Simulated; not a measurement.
BP in space group P6_3/mmc (No. 194; B on 2c, P on 2d) at seven volumes, plane-wave PAW r²SCAN+D4, shape and atoms relaxed at each. One row is withheld.

```
V (Å³/atom)  P (GPa)
-----------  -------
16.055          2.27
16.584          1.36
17.114          0.59
17.643          0.00
18.172             ?
18.702         -0.74
19.231         -0.97
```

Problem. Fit the shown pressures and predict the withheld one.

Solution. P = (3/2)B₀(x^(7/2) − x^(5/2))[1 + (3/4)(B′ − 4)(x − 1)] with x = (V₀/V)^(2/3). Least squares on the six rows gives V₀ = 17.664 Å³/atom, B₀ = 16.4 GPa, B′ = 8.13. At V = 18.172, x = 0.9813 and P = -0.41 GPa. The run itself gave -0.44 GPa.

The start of the workflow was typed in or built on a structure type; neither database checked (COD, Materials Project) lists it. It is not the phase usual at ambient conditions (space group No. 216). The cell was relaxed with r²SCAN+D4 under the symmetry of its start; its stability against distortions is not shown here.

Potentials: the earlier of the program's two PAW sets. The files were generated under PBE; for other functionals the program regenerates the frozen cores, and for LDA and PBEsol the local potential too.
